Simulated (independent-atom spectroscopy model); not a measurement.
# X-ray reflectivity of InP / Ru / ZrN / SrTiO₃

Simulated: specular X-ray reflectivity by Parratt recursion with Névot-Croce roughness and Henke factors; no beam divergence or background; θ is the grazing angle of incidence, not 2θ. Photon energy 8047.8 eV; layers from the top.

| layer | density (g/cm³) | thickness (nm) | roughness of its top (nm) |
| --- | --- | --- | --- |
| InP | 4.78 | 5.17 | 0.61 |
| Ru | 11.78 | 3.99 | 0.87 |
| ZrN | 6.75 | 4.15 | 0.13 |
| SrTiO₃ | 5.12 | substrate | 0.81 |

(θ (°), log₁₀ R): (0.100, -0.02), (0.150, -0.03), (0.200, -0.05), (0.250, -0.07), (0.300, -0.10), (0.350, -0.21), (0.400, -0.40), (0.450, -0.70), (0.500, -1.12), (0.550, -1.53), (0.600, -1.78), (0.650, -1.84), (0.700, -1.84), (0.750, -1.87), (0.800, -1.94), (0.850, -2.06), (0.900, -2.27), (0.950, -2.57), (1.000, -3.03), (1.050, -3.82), (1.100, -4.73), (1.150, -3.81), (1.200, -3.54), (1.250, -3.51), (1.300, -3.62), (1.350, -3.84), (1.400, -4.16), (1.450, -4.42), (1.500, -4.35), (1.550, -4.13), (1.600, -3.98), (1.650, -3.91), (1.700, -3.91), (1.750, -3.97), (1.800, -4.09), (1.850, -4.27), (1.900, -4.50), (1.950, -4.69), (2.000, -4.74), (2.050, -4.68), (2.100, -4.61), (2.150, -4.58), (2.200, -4.61), (2.250, -4.68), (2.300, -4.79), (2.350, -4.91), (2.400, -5.01), (2.450, -5.05), (2.500, -5.05), (2.550, -5.02), (2.600, -5.01), (2.650, -5.03), (2.700, -5.07), (2.750, -5.13), (2.800, -5.20), (2.850, -5.26), (2.900, -5.31), (2.950, -5.34), (3.000, -5.35), (3.050, -5.36)

The reflectivity stays below one half from 0.4° on. Away from its ends the grid shows 4 minima deeper than 0.02 in log₁₀ R, and log₁₀ R is -5.4 at 3.05°.
